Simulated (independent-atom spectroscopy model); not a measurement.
k-ratios are calculated against notional pure-element standards by Monte Carlo with 8000 tracks; absorption is included, secondary fluorescence is not, and H to Be give no line.

Task: At 10 keV and take-off angle 40° a compound of density 4.14 g/cm³ gives the k-ratios Ga Lα 0.651, P Kα 0.282. It holds only these elements. What is its simplest formula?

Result: The composition follows by iterating the matrix correction: GaP, with mass fractions Ga 69.2 %, P 30.8 %. The matrix corrections, mass fraction over k-ratio, are Ga 1.06, P 1.09; the escaping fractions of the generated X-rays are Ga 0.83, P 0.80.

Run: 0.33 s of CPU time on 1 thread of Intel(R) Xeon(R) Processor @ 2.60GHz (shared host), peak memory 0.87 GiB. The time includes the standards where they had not yet been cached.
